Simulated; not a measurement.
BeSe (zinc blende, F-43m) at seven volumes, r²SCAN (plane waves, PAW), scaled uniformly. One row is withheld.

| V (Å³/atom) | P (GPa) |
|---|---|
| 15.646 | 9.01 |
| 16.162 | 5.56 |
| 16.678 | 2.58 |
| 17.194 | 0.00 |
| 17.709 | -2.22 |
| 18.225 | ? |
| 18.741 | -5.82 |

**Question.** Fit the shown pressures and predict the withheld one.

**Answer.** P = (3/2)B₀(x^(7/2) − x^(5/2))[1 + (3/4)(B′ − 4)(x − 1)] with x = (V₀/V)^(2/3). Least squares on the six rows gives V₀ = 17.195 Å³/atom, B₀ = 79.7 GPa, B′ = 3.83. At V = 18.225, x = 0.9620 and P = -4.15 GPa. The run itself gave -4.15 GPa.

Symmetry was held in the r²SCAN relaxation. The volume moved by 27 % from the start of the relaxation.

Potentials: the later of the program's two PAW sets.
